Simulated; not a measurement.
BaF2:
```cif
data_Ba2F4
_chemical_formula_sum 'Ba2 F4'
_space_group_name_H-M_alt 'P 1'
_space_group_IT_number 1
_cell_length_a 4.35755
_cell_length_b 4.35755
_cell_length_c 5.99620
_cell_angle_alpha 90.000
_cell_angle_beta 90.000
_cell_angle_gamma 120.000
loop_
_space_group_symop_operation_xyz
  'x, y, z'
loop_
_atom_site_label
_atom_site_type_symbol
_atom_site_fract_x
_atom_site_fract_y
_atom_site_fract_z
_atom_site_occupancy
Ba1 Ba 0.33333 0.66667 0.25000 1
Ba2 Ba 0.66667 0.33333 0.75000 1
F1 F 0.00000 0.00000 0.50000 1
F2 F 0.00000 0.00000 0.00000 1
F3 F 0.66667 0.33333 0.25000 1
F4 F 0.33333 0.66667 0.75000 1
```

Relaxed with PBEsol.

Question: Decompose the optical modes at the zone centre into irreducible representations, and say which are infrared and Raman allowed.

Answer: Point group 6/mmm: Γ_opt = 2A2u + 2B1g + B2u + 2E1u + 2E2g + E2u. Infrared: A2u, E1u. Raman: E2g.

Question: Assign frequencies (DFPT, the unnamed program at the PBEsol level (PAW); without the LO–TO term).

Answer: A2u 62i, B1g 68, E2g 75, E1u 117, E2u 124, B1g 142, A2u 154, B2u 262, E2g 308, E1u 320 cm⁻¹.

Subscripts of B labels follow the axes of the standard setting.

Space group P6_3/mmc. The workflow started from a Materials Project entry (that database holds measured and hypothetical structures alike); the Crystallography Open Database copy checked does not list it. It is not the phase usual at ambient conditions (space group No. 225). The PBEsol relaxation kept the symmetry of its start. At this level the phase is dynamically unstable (imaginary phonons). Spin–orbit coupling is left out wherever it is not named.

Potentials: the later of the program's two PAW sets.
